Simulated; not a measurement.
**Data sheet: Ni (DFT)**

Ni:
```
CELL_PARAMETERS angstrom
      2.44766     0.00000     0.00000
     -1.22383     2.11973     0.00000
      0.00000     0.00000     4.01621
ATOMIC_POSITIONS crystal
  Ni 0.33333 0.66667 0.25000
  Ni 0.66667 0.33333 0.75000
```
The run started spin-polarised and ended ferromagnetic.

Space group P6_3/mmc (No. 194), hcp (Mg type); conventional cell a = 2.448 Å, b = 2.448 Å, c = 4.016 Å, α = 90.00°, β = 90.00°, γ = 120.00°.

Method: PBEsol (plane waves, PAW). Structure relaxed to zero pressure with the same functional. Other levels are named where they apply.

**Cell and energy**

```
Item                 Result
---------------  ----------
Volume per atom    10.42 Å³
Density          9.35 g/cm³
```

**Electronic structure**

```
Item                                                                       Result
------------------------------------  -------------------------------------------
Electronic character                                            metallic (no gap)
Density of states at the Fermi level  2.1 states/eV per atom (mean over ±0.08 eV)
```

**Magnetism**

```
Item                                                 Value
----------------------------------------  ----------------
Magnetic order                               ferromagnetic
Net moment                                0.64 μB per atom
```

**Mechanics**

```
Quantity                                                                                      Result
--------------------------------------------  ------------------------------------------------------
Bulk modulus (Birch–Murnaghan fit)                                                         2270 kbar
Pressure derivative B′                                                                           4.8
Elastic constants (relaxed ions, GPa)         C11 = 370, C12 = 172, C13 = 141, C33 = 402, C44 = 66.2
Mechanical stability                                          stable (all eigenvalues of C positive)
Hill bulk and shear moduli                                                          228 and 89.2 GPa
Young's modulus                                                                              237 GPa
Poisson's ratio                                                                                 0.33
Debye temperature from the elastic constants                                                   472 K
```

The workflow started from a Materials Project entry (that database holds measured and hypothetical structures alike); the Crystallography Open Database files this formula in space group No. 194, but the cells were not matched. It is not the phase usual at ambient conditions (space group No. 225). The PBEsol relaxation kept the symmetry of its start; its stability against distortions is not shown here. The final state is ferromagnetic, chosen from 5 collinear starts compared on coarse meshes (ties went to the first, and starts can fall back to one state), not a proven ground state. As this level gives no gap, shear constants depend on the k-mesh and smearing (Fermi–Dirac, 0.1 eV here). Axis ratios of metals converge slowly with the k-mesh, so a and c are less sure than the volume. On the denser mesh and wider smearing of the elastic run this cell carries a stress of 0.5 GPa.

Potentials: the earlier of the program's two PAW sets. The files were generated under PBE; for other functionals the program regenerates the frozen cores, and for LDA and PBEsol the local potential too.
